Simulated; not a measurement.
Polymorphs of MoN, each relaxed with PBE (plane waves, PAW):

A: rock salt (Fm-3m)
a = b = c = 4.335 Å, α = β = γ = 90.00°

```json
[
 {"atom": "Mo", "site": "4a", "symmetry": "m-3m", "x": "0.0000", "y": "0.0000", "z": "0.0000"},
 {"atom": "N", "site": "4b", "symmetry": "m-3m", "x": "0.5000", "y": "0.5000", "z": "0.5000"}
]
```

B: P6_3mc
a = b = 5.7501 Å, c = 5.6550 Å, α = β = 90.00°, γ = 120.00°

```
atom  site  symmetry       x       y       z
----  ----  --------  ------  ------  ------
Mo      6c       .m.  0.5117  0.0233  0.4928
Mo      2a       3m.  0.0000  0.0000  0.4850
N       6c       .m.  0.1665  0.3330  0.2475
N       2b       3m.  0.6667  0.3333  0.2211
```

Rank these by energy per atom at 0 K (lowest first), as PBE gives it.

B (+0 meV/atom), A (+391 meV/atom)

Standing as an ambient phase not checked: A; B. Began spin-polarised and lost the moments: A. All cells were relaxed under the symmetry of their starts (and spin orders); stability against distortions was not tested throughout. Rows with no word on spin ran without spin polarisation. Spin–orbit coupling is left out wherever it is not named.

Energies hold the estimated change up to a 700 eV cutoff; steps of a few meV lie near the error of the meshes.

Potentials: the earlier of the program's two PAW sets.
